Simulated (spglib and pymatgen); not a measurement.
Here is the system:

```
CELL_PARAMETERS angstrom
      2.02281     1.16787     7.67497
     -2.02281     1.16787     7.67497
      0.00000    -2.33574     7.67497
ATOMIC_POSITIONS crystal
  Ba 0.73193 0.73193 0.73193
  Ba 0.26807 0.26807 0.26807
  N  0.00000 0.00000 0.00000
```

Task: What is the symmetry of this crystal? Give space group, standard cell and sites.

Result: Trigonal, point group -3m, Pearson symbol hR3; the primitive cell holds 3 atoms. Sites, in one of the equivalent choices of origin:

Space group R-3m, hexagonal axes (No. 166); a = b = 4.0456 Å, c = 23.0249 Å, α = β = 90.00°, γ = 120.00°

```tsv
atom	site	symmetry	x	y	z
Ba	6c	3m	0.0000	0.0000	0.2681
N	3a	-3m	0.0000	0.0000	0.0000
```

Coordinates from mp-1892 of the Materials Project (computed, not measured). (spglib and pymatgen; tolerance 0.01 Å.)
